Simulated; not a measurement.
The relaxed structure here is a generated cell of ScF3: the first start was made by placing the elements on the sites of a structure type, and the end was not matched to a known phase here, so it may be hypothetical.

A structure of ScF$_{3}$ relaxed with PBEsol (plane waves to 420 eV, PAW, scalar-relativistic); single points at other levels follow on the same geometry (PAW; HSE06 at 420 eV on a 8×8×8 k-mesh; no spin-orbit coupling). Space group Im-3m (No. 229).

```
ScF3
1.0
   -2.20365     2.20365     2.20365
    2.20365    -2.20365     2.20365
    2.20365     2.20365    -2.20365
F Sc
3 1
Cartesian
  2.20365   0.00000   0.00000
  0.00000   0.00000   2.20365
  0.00000   2.20365   0.00000
  0.00000   0.00000   0.00000
```

```json
[
 {"level": "PBEsol", "gap (eV)": "1.94", "kind": "indirect", "conduction minimum": "Γ"},
 {"level": "HSE06", "gap (eV)": "…", "kind": "–", "conduction minimum": "…"}
]
```

### Question
Fill in the missing entries.

### Answer

- HSE06, gap (eV): 4.12
- HSE06, conduction minimum: Γ

HSE06 gaps come from a coarse mesh plus a few chosen points, so they may be too large. No spin polarisation in the result.

The run could not lower the symmetry of its start; a shaken copy of this end point relaxes with PBEsol to Cmcm (No. 63), 0.824 eV/atom lower.
